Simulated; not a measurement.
## AcAs in the antiNiAs structure

Computed with an electronic-structure code (plane waves, PAW, 600 eV cutoff): PBE, scalar-relativistic, no spin polarisation, Γ-centred 7×7×2 mesh, 0.05 eV Gaussian smearing. The datasets are the program's generated set soft_2.

```yaml
crystal:
  lattice:
    - [4.42979, 0.00000, 0.00000]
    - [-2.21490, 3.83631, 0.00000]
    - [0.00000, 0.00000, 15.49774]
  atoms:
    - { symbol: Ac, position: [0.33333, 0.66667, 0.12500] }
    - { symbol: Ac, position: [0.66667, 0.33333, 0.37500] }
    - { symbol: As, position: [0.00000, 0.00000, 0.00000] }
    - { symbol: As, position: [0.00000, 0.00000, 0.25000] }
    - { symbol: Ac, position: [0.33333, 0.66667, 0.62500] }
    - { symbol: Ac, position: [0.66667, 0.33333, 0.87500] }
    - { symbol: As, position: [0.00000, 0.00000, 0.50000] }
    - { symbol: As, position: [0.00000, 0.00000, 0.75000] }
```

The start was a prototype's sites filled with these elements, not a measured cell.

The cell above (space group P6_3/mmc at a tolerance of 0.05 Å) comes from a relaxation within its symmetry on a finer mesh. All atoms were then moved at random (spread 0.05 Å) and the cell was relaxed without symmetry at fixed volume.

Is the structure a local minimum under this test?

It returns: the energy ends within 0.1 meV/atom of the undisturbed cell and space group P6_3/mmc is found again (tolerance 0.05 Å). The test covers only distortions that fit this cell.

| step (a selection, trial steps included) | E − E(end) (meV/atom) |
| --- | --- |
| 1 | 18.8 |
| 2 | 10.7 |
| 3 | 0.4 |
| 4 | 0.2 |
| 5 | 0.0 |
| 6 | 0.0 |

Spin–orbit coupling, which matters for such heavy elements, is left out. The k-mesh is coarse, so small energy differences aren't converged.

Wall times with 8 atoms in the input, where recorded: PBE single point, 20 s; PBE fixed-volume relaxation, 9.4 min. They ran on 2 threads of Intel Xeon Platinum 8375C (Ice Lake). Launch command: `dft run input.yaml --threads 2 --pin off --max-ram 3072MiB --backend cpu --events-out ev --progress --plain --runs-dir out`. This isn't a like-for-like benchmark. The hosts were shared, so the times are rough. The program was a development build.
